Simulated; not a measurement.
Stress against strain in Sb

```
CELL_PARAMETERS angstrom
0.00000 2.30500 2.30500
2.30500 0.00000 2.30500
2.30500 2.30500 0.00000
ATOMIC_POSITIONS crystal
Sb 0.00000 0.00000 0.00000
```

The geometry is COD entry 9013009, unchecked; take it as a test cell.

Spin–orbit coupling is left out, though it moves levels of the heavy atoms by tenths of an eV or more.

All numbers below come from DFT, PBEsol, all-electron LAPW, scalar-relativistic.

Sampling and basis: a Γ-centred 12×12×12 k mesh, Fermi–Dirac smearing of 0.05 eV, basis error target 1 meV/atom, no spin polarisation.

The strain is applied along the Cartesian axes of the cell as listed (the other components stay zero). Fractional coordinates are held (clamped ions).

σ is the change of stress from the unstrained cell, whose pressure is 5.17 GPa (positive in compression); in σ tension is positive, so slopes are stress–strain coefficients at that pressure. In a metal the k mesh adds noise.

Only quantities that a quadratic follows smoothly over the whole series are listed; rougher ones are left out.

| εxx = εyy | σzz (GPa) | σxx (GPa) |
| --- | --- | --- |
| -0.0300 | -6.80 | -6.20 |
| -0.0100 | -1.83 | -1.89 |
| 0.0000 | 0.00 | 0.00 |
| 0.0100 | 1.76 | 1.54 |
| 0.0200 | 3.44 | 2.88 |
| 0.0300 | 4.78 | 4.30 |

**Question.** Fit the series and read off the stiffness at zero strain.

**Answer.** Least-squares fits y = p0 + p1 x + p2 x² to the rows give σzz (GPa): p1 = 192, p2 = -1200; σxx (GPa): p1 = 173, p2 = -1000. So 2 C12 = 192 GPa and C11 + C12 = 173 GPa.

**Question.** One run, at εxx = εyy = -0.0200, is withheld. Predict its row.

**Answer.** The fits give -4.25, -3.94; the run gave -4.09, -3.98.

Time and hardware: 7 timed runs behind this took 7.6 to 9.4 s of wall time each (median 8.1 s), on one thread of Arm Neoverse V1 or Arm Neoverse V2. Launch command: `dft run input.yaml --threads 1 --pin off --max-ram 3072MiB --backend cpu --events-out ev --progress --plain --runs-dir out`. The hosts were shared with other jobs. The program was a development build.
